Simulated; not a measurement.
Consider the following.

ZrC:
Space group Pm-3m (No. 221); a = b = c = 2.8910 Å, α = β = γ = 90.00°

```tsv
atom	site	symmetry	x	y	z
Zr	1a	m-3m	0.0000	0.0000	0.0000
C	1b	m-3m	0.5000	0.5000	0.5000
```

This is the PBEsol-relaxed structure.

Question: All from PBEsol (plane waves, PAW), unless another level is named. Give the highest zone-centre frequency.

Answer: 215 cm^-1.

Question: What about the bulk modulus (Birch–Murnaghan fit)?

Answer: 206 GPa.

Question: And the elastic constants (relaxed ions, GPa)?

Answer: C11 = 122, C12 = 250, C44 = -202.

A made-up cell: these elements were put on the sites of a structure type; neither database checked (COD, Materials Project) lists it. It is not the phase usual at ambient conditions (space group No. 225). Symmetry was held in the PBEsol relaxation. At this level the phase is mechanically unstable. No spin polarisation was allowed. As this level gives no gap, shear constants depend on the k-mesh and smearing (Fermi–Dirac, 0.1 eV here). As this level gives no gap, phonon frequencies hold no LO–TO term and depend on the k-mesh and smearing (Fermi–Dirac, 0.1 eV here).

Potentials: the earlier of the program's two PAW sets. The files were generated under PBE; for other functionals the program regenerates the frozen cores, and for LDA and PBEsol the local potential too.
